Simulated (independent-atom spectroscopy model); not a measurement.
## X-ray reflectivity of MoSe₂ / NiO / SiC / WSe₂ / SrTiO₃

Model calculation of the specular X-ray reflectivity by Parratt recursion with Névot-Croce roughness and Henke factors; no beam divergence or background; θ is the grazing angle of incidence, not 2θ. Photon energy 8047.8 eV; layers from the top.

```
 layer  density (g/cm³)  thickness (nm)  roughness of its top (nm)
 MoSe₂             6.39            2.11                       0.34
   NiO             5.76            7.78                       0.65
   SiC             2.78            3.48                       0.21
  WSe₂             8.34            25.5                       0.66
SrTiO₃             5.12       substrate                       0.99
```

(θ (°), log₁₀ R): (0.080, -0.01), (0.110, -0.01), (0.140, -0.01), (0.170, -0.02), (0.200, -0.02), (0.230, -0.03), (0.260, -0.04), (0.290, -0.05), (0.320, -0.10), (0.350, -0.60), (0.380, -0.52), (0.410, -0.71), (0.440, -0.74), (0.470, -0.92), (0.500, -1.50), (0.530, -1.79), (0.560, -2.39), (0.590, -2.40), (0.620, -2.05), (0.650, -2.03), (0.680, -1.83), (0.710, -1.72), (0.740, -1.86), (0.770, -2.11), (0.800, -2.25), (0.830, -2.43), (0.860, -3.00), (0.890, -4.68), (0.920, -3.64), (0.950, -3.43), (0.980, -3.05), (1.010, -2.79), (1.040, -2.79), (1.070, -2.93), (1.100, -3.00), (1.130, -3.04), (1.160, -3.23), (1.190, -3.53), (1.220, -3.58), (1.250, -3.56)

The reflectivity stays below one half from 0.35° on. Away from its ends the grid shows 3 minima deeper than 0.02 in log₁₀ R, and log₁₀ R is -3.6 at 1.25°. Above the critical angle this step would barely resolve the fastest fringes.
